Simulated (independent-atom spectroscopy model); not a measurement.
# X-ray reflectivity of La₂O₃ / Si₃N₄ / TiN / ZnO / InP

Calculated: specular X-ray reflectivity by Parratt recursion with Névot-Croce roughness and Henke factors; no beam divergence or background; θ is the grazing angle of incidence, not 2θ. Photon energy 10000 eV; layers from the top.

```
layer  density (g/cm³)  thickness (nm)  roughness of its top (nm)
La₂O₃             5.75            22.4                       0.41
Si₃N₄             3.05            13.6                       0.22
  TiN             5.09            2.74                       0.51
  ZnO             5.16            2.54                       0.53
  InP             4.81       substrate                       0.85
```

(θ (°), log₁₀ R): (0.070, -0.02), (0.090, -0.03), (0.110, -0.04), (0.130, -0.05), (0.150, -0.06), (0.170, -0.08), (0.190, -0.09), (0.210, -0.12), (0.230, -0.20), (0.250, -0.24), (0.270, -0.48), (0.290, -1.10), (0.310, -1.11), (0.330, -1.22), (0.350, -1.46), (0.370, -1.38), (0.390, -1.53), (0.410, -2.25), (0.430, -2.28), (0.450, -1.72), (0.470, -1.71), (0.490, -2.07), (0.510, -2.68), (0.530, -2.51), (0.550, -2.42), (0.570, -2.70), (0.590, -2.80), (0.610, -2.45), (0.630, -2.34), (0.650, -2.55), (0.670, -3.20), (0.690, -3.67), (0.710, -2.94), (0.730, -2.77), (0.750, -2.87), (0.770, -3.11), (0.790, -3.23), (0.810, -3.24), (0.830, -3.42), (0.850, -3.84)

The reflectivity stays below one half from 0.27° on. Away from its ends the grid shows 5 minima deeper than 0.02 in log₁₀ R, and log₁₀ R is -3.8 at 0.85°.
